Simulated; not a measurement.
AgI (zinc blende, F-43m) under volume change, LDA (plane waves, PAW), scaled uniformly.

```tsv
V (Å³/atom)	E − E(relaxed) (meV/atom)	P (GPa)	gap on the k-mesh (eV)
29.099	40.7	5.01	1.07
30.059	16.9	3.01	1.07
31.018	4.0	1.36	1.06
31.977	0.0	0.00	1.06
32.936	…	…	…
33.896	13.1	-2.06	1.06
34.855	…	…	…
```

### Question
What belongs in the gaps?

### Answer

- 32.936, E − E(relaxed) (meV/atom): 3.5
- 32.936, P (GPa): -1.13
- 32.936, gap on the k-mesh (eV): 1.06
- 34.855, E − E(relaxed) (meV/atom): 27.9
- 34.855, P (GPa): -2.83
- 34.855, gap on the k-mesh (eV): 1.06

### Question
What does a third-order Birch–Murnaghan fit give for V₀, B₀ and B′?

### Answer
V₀ = 31.98 Å³/atom, B₀ = 41.3 GPa, B′ = 5.3.

The LDA relaxation kept the symmetry of its start. The run is not spin-polarised. Spin–orbit coupling is left out wherever it is not named.

Potentials: the earlier of the program's two PAW sets. The files were generated under PBE; for other functionals the program regenerates the frozen cores, and for LDA and PBEsol the local potential too.
